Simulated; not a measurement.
Input and command of a calculation (plane waves; scalar-relativistic PAW potentials unless the input names others):

```yaml
crystal:
  lattice:
    - [4.573024233, 0.0, -4.5892519262]
    - [4.573024233, 0.0, 4.5892519262]
    - [0.0, -7.7407201995, 0.0]
  atoms:
    - { symbol: Ga, position: [0.0702283733, 0.4431169306, 0.1485353422] }
    - { symbol: Ga, position: [0.2761196494, 0.7251944146, 0.6551784348] }
    - { symbol: Ga, position: [0.5588145664, 0.9317312513, 0.148430348] }
    - { symbol: Ga, position: [0.7841810108, 0.2170501657, 0.6527660398] }
    - { symbol: Ga, position: [0.8113832825, 0.6871501294, 0.3496568379] }
    - { symbol: Ga, position: [0.0298884839, 0.9721808576, 0.8449796851] }
    - { symbol: Ga, position: [0.3150210803, 0.1907415297, 0.3497152425] }
    - { symbol: Ga, position: [0.5213735426, 0.4805653955, 0.8219644975] }
    - { symbol: Ga, position: [0.9459995877, 0.5672206821, 0.8455733694] }
    - { symbol: Ga, position: [0.2289535618, 0.7735675064, 0.3386792449] }
    - { symbol: Ga, position: [0.4346803269, 0.0556991286, 0.8454889638] }
    - { symbol: Ga, position: [0.7207639371, 0.2817122633, 0.3408931354] }
    - { symbol: Ga, position: [0.189889249, 0.3081032588, 0.6444918356] }
    - { symbol: Ga, position: [0.4751861799, 0.5266686303, 0.1488670567] }
    - { symbol: Ga, position: [0.6935326803, 0.8116367039, 0.6443794973] }
    - { symbol: Ga, position: [0.9835432994, 0.0180661762, 0.1719672012] }
    - { symbol: Li, position: [0.7526278409, 0.2492438049, 0.9967464742] }
basis:
  ecutwfc: "800 eV"
  xc_grid: 2
kpoints:
  mp_grid: { grid: [4, 4, 3], shift: [0.5, 0.5, 0.0] }
hamiltonian:
  xc: pbe
scf:
  occupations: { method: methfessel_paxton, width: 0.1 }
output:
  forces: true
  eigenvalues: true
```

```bash
dft run input.yaml --threads 4 --pin off --max-ram 8192MiB --backend cpu --events-out ev --progress --plain --runs-dir out
```

Abridged log:
```
Pseudopotentials: kind: paw
Pseudopotential: Ga, paw, valence charge 13, recommended cutoff 420 eV (normal)
Pseudopotential: Li, paw, valence charge 3, recommended cutoff 420 eV (normal)
Functional definition: PBE
Crystal: 17 atoms, lattice volume = 324.905 Å³
Basis set: ecut = 800 eV, 16715 PW (Γ), exchange–correlation on 120×120×144 points (8 copies of the dense FFT grid, shifted against one another)
Bands: 127, of which v1, the nominal top of the filled ones, is band 106 counted from 1 (105 counted from 0)
Symmetry: 1 space group operations
Space group: P1 (ITA 1), of the structure as read, at distance tolerance 6.9e-5 Å
k-points: 24 of 48 (time reversal used)
Initial density: superposition of atomic densities (neutral atoms: chi_scale 0, normalization atom), corrected by the library's trained network
Initial wavefunctions: pseudopotential atomic-orbital guess
Functional: x = pbe(κ = 0.804, μ = 0.21951497), c = pbe(β = 0.06672455)
SCF iter   1: F=—  HF=-60733.157671 eV  |F-HF|=—  |Δ(HF+E_count)|=         —  Δρ=2.19e-3  dr2=1.90e-2  ethr=1.77e-3  ⟨swp⟩=6.3  Hψ=12025  notcnv=0  defer=25
SCF iter   2: F=—  HF=-60733.141130 eV  |F-HF|=—  |Δ(HF+E_count)|=   1.65e-2  S|Δr|=    0.00e0  Δρ=1.11e-3  dr2=7.56e-3  ethr=9.00e-6  ⟨swp⟩=2.0  Hψ=5625  notcnv=0  defer=48
SCF iter   3: F=—  HF=-60733.141100 eV  |F-HF|=—  |Δ(HF+E_count)|=   2.95e-5  S|Δr|=    0.00e0  Δρ=9.34e-4  dr2=2.22e-3  ethr=3.58e-6  ⟨swp⟩=2.0  Hψ=5238  notcnv=0  defer=48
SCF iter   4: F=—  HF=-60733.139094 eV  |F-HF|=—  |Δ(HF+E_count)|=   2.01e-3  S|Δr|=    0.00e0  Δρ=3.17e-4  dr2=3.88e-4  ethr=1.05e-6  ⟨swp⟩=2.0  Hψ=5235  notcnv=0  defer=48
SCF iter   5: F=—  HF=-60733.138956 eV  |F-HF|=—  |Δ(HF+E_count)|=   1.37e-4  S|Δr|=    0.00e0  Δρ=9.63e-5  dr2=3.10e-5  ethr=1.84e-7  ⟨swp⟩=2.0  Hψ=5243  notcnv=0  defer=48
SCF iter   6: F=—  HF=-60733.138964 eV  |F-HF|=—  |Δ(HF+E_count)|=   7.58e-6  S|Δr|=    0.00e0  Δρ=4.39e-5  dr2=4.88e-6  ethr=1.47e-8  ⟨swp⟩=2.0  Hψ=5270  notcnv=0  defer=48
SCF iter   7: F=—  HF=-60733.138964 eV  |F-HF|=—  |Δ(HF+E_count)|=   7.28e-8  S|Δr|=    0.00e0  Δρ=2.22e-5  dr2=1.27e-6  ethr=2.31e-9  ⟨swp⟩=2.0  Hψ=5238  notcnv=0  defer=48
SCF iter   8: F=—  HF=-60733.138963 eV  |F-HF|=—  |Δ(HF+E_count)|=   1.03e-6  S|Δr|=    0.00e0  Δρ=5.27e-6  dr2=1.66e-7  ethr=6.01e-10  ⟨swp⟩=2.0  Hψ=5238  notcnv=0  defer=48
SCF iter   9: F=-60733.138963 eV  HF=-60733.138963 eV  |F-HF|=2.13e-9  |Δ(HF+E_count)|=   3.25e-8  S|Δr|=    0.00e0  Δρ=2.25e-6  dr2=2.36e-8  ethr=4.74e-11  ⟨swp⟩=11.0  Hψ=18147  notcnv=0
SCF 1 converged in 9 iterations: F = -60733.138963 eV  dr2 = 2.36e-8
SCF converged after 9 iterations
Stability not checked: this state was not tested for a lower state beside it, because cold or Methfessel-Paxton smearing, or corrected tetrahedra, fill the levels in a way that the test cannot read (fill_not_monotonic; see scf.lower_state_search)
Free energy (F): -60733.138963 eV
Harris-Foulkes:  -60733.138963 eV  (|F-HF|=2.13e-9)
Internal energy: -60733.134074 eV  (E = F + TS)
E sigma→0 (E₀):  -60733.137741 eV
Entropy (-TS):   -0.004888 eV (-0.288 meV/atom)
Fermi energy:    8.943854 eV
Step filling:    the computed levels leave a gap of 0.0002 eV = 0.0 smearing widths at the electron count; against every level under it full and every level over it empty, smearing changes F+E_penalty+E_count by -5.849 meV and its σ→0 estimate by -4.627 meV
--- Forces (eV/Å), atoms counted from 1 ---
  atom   1  Ga    -0.00082053     0.00967722    -0.00051523
  atom   2  Ga    -0.00044186    -0.00254253     0.00028115
  atom   3  Ga     0.00095144     0.00796105    -0.00088170
  atom   4  Ga     0.00047544    -0.00184110    -0.00063555
  atom   5  Ga     0.00045292     0.00127280    -0.00484627
  atom   6  Ga    -0.00070486     0.00077654    -0.00467094
  atom   7  Ga    -0.00095678     0.00116103    -0.00341928
  atom   8  Ga     0.00113959     0.00276966     0.00016600
  atom   9  Ga    -0.00000042    -0.00876148    -0.00138157
  atom  10  Ga    -0.00069927     0.00085778     0.00154902
  atom  11  Ga     0.00064897    -0.00771506    -0.00141631
  atom  12  Ga    -0.00029187     0.00045865     0.00149938
  atom  13  Ga     0.00050311     0.00187570     0.00474830
  atom  14  Ga    -0.00206232    -0.00136376     0.00409506
  atom  15  Ga     0.00009587    -0.00098559     0.00497066
  atom  16  Ga     0.00120281    -0.00107462    -0.00011148
  atom  17  Li     0.00050778    -0.00252629     0.00056868
```

Apart from outputs, empty bands and the relaxation, which only the reference makes, the input differs from a reference run on usual settings in basis.ecutwfc: 420 → "800 eV"; scf.occupations.method: "gaussian" → "methfessel_paxton". The reference, at the same geometry, ended its own course with largest force 0.006 eV/Å, no gap on the mesh. This run converged in 9 SCF iterations with an energy at zero smearing 1.38 meV/atom below the reference's, largest force 0.010 eV/Å, no gap on the mesh.

The run took 23 s on 4 threads of AMD EPYC 9R45 96-Core Processor (Zen 5), with other jobs on the host, peak memory 3.2 GiB.